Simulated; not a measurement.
A run. Input:

Input:
```yaml
crystal:
  lattice:
    - [-1.6503315734, 1.6503315734, 1.6503315734]
    - [1.6503315734, -1.6503315734, 1.6503315734]
    - [1.6503315734, 1.6503315734, -1.6503315734]
  atoms:
    - { symbol: Ta, position: [0.0, 0.0, 0.0] }
kpoints:
  mp_grid: { grid: [17, 17, 17] }
  band_path:
    path:
      - [[0.0, 0.0, 0.0], [0.5, -0.5, 0.5], [0.0, 0.0, 0.5], [0.0, 0.0, 0.0], [0.25, 0.25, 0.25], [0.5, -0.5, 0.5]]  # Γ-H-N-Γ-P-H
      - [[0.25, 0.25, 0.25], [0.0, 0.0, 0.5]]  # P-N
    npoints: 18
hamiltonian:
  xc: r2scan
  dispersion: d4
  pseudopotentials: { kind: paw }
scf:
  n_extra_bands: 8
  convergence: { dr2_threshold: 0.0000000001 }
  occupations: { method: gaussian, width: 0.1 }
checkpoint: { write: metal.run }
output:
  forces: true
  stress: true
  eigenvalues: true
  cutoff_correction: 700 eV
  dos:
    e_range: [-15.0, 12.0]
    de: 0.05
    nscf_kmesh: { grid: [26, 26, 26] }
    projected: { site_lists: { cell: [Ta] } }
```

Output (shortened):

```
Pseudopotential: Ta, paw, valence charge 13
Functional definition: r2SCAN
Crystal: 1 atoms, lattice volume = 17.979 Å³
Basis set: ecut = 500 eV, 459 PW (Γ), exchange–correlation on 96×96×96 points (64 copies of the dense FFT grid, shifted against one another)
Bands: 15, of which v1, the nominal top of the filled ones, is band 7 counted from 1 (6 counted from 0)
Symmetry: 48 space group operations
Space group: Im-3m (ITA 229), of the structure as read, at distance tolerance 2.6e-5 Å
k-points: 165 of 4913
SCF iter   1: F=—  HF=-9944.401736 eV  |F-HF|=—  |Δ(HF+E_count)|=         —  Δρ=6.13e-3  dr2=1.74e-3  dr2_τ=1.55e-2  ethr=1.77e-3  ⟨swp⟩=5.4  Hψ=13463  notcnv=0  defer=51
preconditioner: auto → none
SCF iter   2: F=—  HF=-9944.419150 eV  |F-HF|=—  |Δ(HF+E_count)|=   1.74e-2  Δρ=3.54e-3  dr2=7.04e-4  dr2_τ=2.19e-4  ethr=1.34e-5  ⟨swp⟩=2.5  Hψ=5641  notcnv=0  defer=392
SCF iter   3: F=—  HF=-9944.419957 eV  |F-HF|=—  |Δ(HF+E_count)|=   8.07e-4  Δρ=6.08e-4  dr2=3.04e-5  dr2_τ=2.17e-5  ethr=5.41e-6  ⟨swp⟩=2.6  Hψ=3115  notcnv=0  defer=392
SCF iter   4: F=—  HF=-9944.419955 eV  |F-HF|=—  |Δ(HF+E_count)|=   2.19e-6  Δρ=1.59e-4  dr2=2.42e-6  dr2_τ=9.85e-7  ethr=2.34e-7  ⟨swp⟩=2.8  Hψ=3130  notcnv=0  defer=392
SCF iter   5: F=—  HF=-9944.419955 eV  |F-HF|=—  |Δ(HF+E_count)|=   4.05e-8  Δρ=6.30e-5  dr2=3.70e-7  dr2_τ=7.67e-8  ethr=1.86e-8  ⟨swp⟩=1.6  Hψ=2449  notcnv=0  defer=392
SCF iter   6: F=—  HF=-9944.419956 eV  |F-HF|=—  |Δ(HF+E_count)|=   1.33e-6  Δρ=4.13e-6  dr2=1.65e-9  dr2_τ=4.77e-10  ethr=2.85e-9  ⟨swp⟩=2.4  Hψ=2999  notcnv=0  defer=392
SCF iter   7: F=—  HF=-9944.419956 eV  |F-HF|=—  |Δ(HF+E_count)|=  9.31e-10  Δρ=2.49e-6  dr2=7.34e-10  dr2_τ=8.73e-11  ethr=1.27e-11  ⟨swp⟩=2.3  Hψ=3002  notcnv=0  defer=392
SCF iter   8: F=-9944.419956 eV  HF=-9944.419956 eV  |F-HF|=3.64e-12  |Δ(HF+E_count)|=  1.73e-10  Δρ=5.17e-7  dr2=2.99e-11  dr2_τ=3.49e-12  ethr=1.00e-12  ⟨swp⟩=7.3  Hψ=11429  notcnv=0
SCF 1 converged in 8 iterations: F = -9944.419956 eV  dr2 = 2.99e-11
NSCF: frozen V_eff on 110 k-points
NSCF: frozen V_eff on 511 k-points
SCF converged after 8 iterations
Free energy (F): -9944.419956 eV
Harris-Foulkes:  -9944.419956 eV  (|F-HF|=3.64e-12)
Internal energy: -9944.413399 eV  (E = F + TS)
E sigma→0 (E₀):  -9944.416677 eV
Entropy (-TS):   -0.006557 eV (-6.557 meV/atom)
Estimated correction to a cutoff of 700 eV: -0.003317 eV
Fermi energy:    18.525901 eV
--- Per-component energies (eV) ---
  E_band       = -115.954530
  E_kinetic    = 367.069362
  E_local      = -546.569371  (includes V_loc(G=0)·N_el)
  E_nonlocal   = 15.037788
  E_hartree    = 189.963088
  E_xc         = -204.452347
  E_vxc        = -222.128753  (∫ρ·V_xc dr)
  E_paw        = -8423.025726  (= ΣΔE_a)
  E_vpaw       = -120.515970  (= ΣTr[D̂ρ^β])
  E_aug_tail   = 0.000084  (compensation charges beyond the density's cutoff)
  E_vtau       = 11.226084  (kinetic-family band-sum trace: ∫τ·v_τ [+ j·A + Jᵃ·Aᵃ] dr)
  E_ewald      = -1341.581992
  E_disp       = -0.098005  (pairwise vdW)
  E_core_change = -0.756280  (= ΣΔE_core)
  E_smearing   = -0.006557  (= −TS)
  E_closure    =  0.000000  (closes the sum)
  Σ components = -9944.419956   (vs F -9944.419956, Δ=0.00e0)
  [band-id]    e_kinetic+e_local+e_nonlocal+2·e_hartree+e_vxc+e_vpaw+e_augmentation_tail+e_vtau = -115.954598   (vs E_band -115.954530, Δ=-6.85e-5)
--- Forces (eV/Å), atoms counted from 1 ---
  atom   1  Ta     0.00000000     0.00000000     0.00000000
  max |Σ_I F_I| component: 0.0 eV/Å
--- Stress (GPa, compression-positive) ---
       -0.002790       0.000000       0.000000
        0.000000      -0.002790       0.000000
        0.000000       0.000000      -0.002790
  P = ⅓ Tr σ = -0.0028 GPa (-0.028 kbar)
--- Band table (eV; the first three rows and the last of 165) ---
  k-point 0: bands = ["-50.3749", "-15.6371", "-15.6371", "-15.6371", "10.2209", "19.3635", "19.3635", "19.3635", "22.8552", "22.8552", "33.8102", "33.8102", "33.8102", "45.4661", "45.4661"]
  k-point 1: bands = ["-50.3706", "-15.6827", "-15.6510", "-15.6373", "10.3821", "19.2559", "19.3307", "19.5207", "22.6768", "22.8536", "33.9560", "34.0900", "34.2354", "44.0308", "44.8642"]
  k-point 2: bands = ["-50.3583", "-15.8118", "-15.6906", "-15.6381", "10.8471", "18.9628", "19.1914", "19.9867", "22.3210", "22.8599", "34.3142", "34.8978", "35.2875", "42.0890", "43.4207"]
  k-point 164: bands = ["-50.1544", "-16.4974", "-16.4892", "-16.4892", "14.6109", "14.6284", "25.0959", "25.0959", "25.5651", "27.2454", "28.1487", "28.1487", "35.7699", "42.0130", "42.1399"]
```

Cost: roughly 20 core-seconds on shared cores.

Symmetry was held in the r²SCAN+D4 relaxation. The run is not spin-polarised. The pairwise dispersion correction was not fitted to metals. Scalar-relativistic: spin–orbit coupling is off unless named, which matters more the heavier the elements.

Potentials: the later of the program's two PAW sets.

The program is a plane-wave DFT code.
